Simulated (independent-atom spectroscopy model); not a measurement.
# X-ray reflectivity of Fe / Rh / Pt / GaP / Al₂O₃

Model calculation of the specular X-ray reflectivity by Parratt recursion with Névot-Croce roughness and Henke factors; no beam divergence or background; θ is the grazing angle of incidence, not 2θ. Photon energy 8047.8 eV; layers from the top.

```
layer  density (g/cm³)  thickness (nm)  roughness of its top (nm)
   Fe             7.47            44.7                       0.52
   Rh            11.83            34.7                       0.85
   Pt            19.07            2.42                       0.46
  GaP             3.84             8.6                       0.25
Al₂O₃             3.95       substrate                       0.65
```

(θ (°), log₁₀ R): (0.060, -0.02), (0.070, -0.02), (0.080, -0.02), (0.090, -0.03), (0.100, -0.03), (0.110, -0.03), (0.120, -0.04), (0.130, -0.04), (0.140, -0.05), (0.150, -0.05), (0.160, -0.05), (0.170, -0.06), (0.180, -0.06), (0.190, -0.07), (0.200, -0.07), (0.210, -0.08), (0.220, -0.08), (0.230, -0.09), (0.240, -0.09), (0.250, -0.10), (0.260, -0.11), (0.270, -0.12), (0.280, -0.13), (0.290, -0.14), (0.300, -0.15), (0.310, -0.16), (0.320, -0.18), (0.330, -0.20), (0.340, -0.23), (0.350, -0.27), (0.360, -0.32), (0.370, -0.39), (0.380, -0.49), (0.390, -0.58), (0.400, -0.71), (0.410, -0.84), (0.420, -0.87), (0.430, -0.87), (0.440, -1.01), (0.450, -1.30)

The reflectivity stays below one half from 0.36° on. Away from its ends the grid shows no minima deeper than 0.02 in log₁₀ R, and log₁₀ R is -1.3 at 0.45°.
